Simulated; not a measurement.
AuI:
```xyz
8
Lattice="4.3126 0.0000 0.0000 0.0000 4.3126 0.0000 0.0000 0.0000 14.1248" Properties=species:S:1:pos:R:3 pbc="T T T"
Au     3.2344     1.0781    10.5936
Au     1.0781     1.0781     3.5312
Au     1.0781     3.2344    10.5936
Au     3.2344     3.2344     3.5312
I      0.0000     2.1563     8.4561
I      0.0000     2.1563     1.3937
I      2.1563     0.0000     5.6687
I      2.1563     0.0000    12.7311
```

Relaxed with r²SCAN+D4.

Question: Give the Bader charges and basin volumes of the independent atoms, r²SCAN+D4 (plane waves, PAW).

Answer: 

```json
[
 {"atom": "Au1", "Bader charge (e)": "+0.05", "Bader volume (Å³)": "24.8"},
 {"atom": "I5", "Bader charge (e)": "-0.05", "Bader volume (Å³)": "40.9"}
]
```

Space group P4_2/ncm. The first step of the workflow began from a Materials Project structure, measured or hypothetical; the Crystallography Open Database files this formula in space group No. 138, but the cells were not matched. Its standing as an ambient phase is unchecked. Symmetry was held in the r²SCAN+D4 relaxation; its stability against distortions is not shown here. Scalar-relativistic: spin–orbit coupling is off unless named, which matters more the heavier the elements.

Potentials: the later of the program's two PAW sets.
